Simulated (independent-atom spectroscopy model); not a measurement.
Simulated: angle-resolved photoelectron peak ratio of a uniform film on a substrate, with effective attenuation lengths from TPP-2M inelastic mean free paths (nominal band gaps) corrected for elastic scattering by the single-scattering albedo, Dirac-Hartree-Slater cross sections, magic-angle geometry in the dipole approximation. Angles are from the surface normal. Film Ga₂O₃ (5.44 g/cm³) on GaAs (5.32 g/cm³), photon energy 1253.6 eV, peaks O 1s (film) and As 3p3/2 (substrate).

Attenuation lengths: 1.24 nm for the film peak in the film, 1.79 nm for the substrate peak in the film and 1.98 nm in the substrate.

Problem. The model is R = R∞·[1 − exp(−d/(L_f cos θ))]/exp(−d/(L_s cos θ)), with L_f and L_s the lengths of the film and substrate peaks in the film, and R∞ = 1.754 the ratio of the two bulk signals. How thick is the film?

```tsv
emission angle (°)	film/substrate ratio
0	0.556
10	0.565
20	0.594
30	0.648
40	0.740
45	0.808
50	0.897
55	1.02
```

Solution. d = 0.37 nm. At normal emission 1 − exp(−d/L_f) = 0.258 and exp(−d/L_s) = 0.813, which gives R ≈ 0.556.
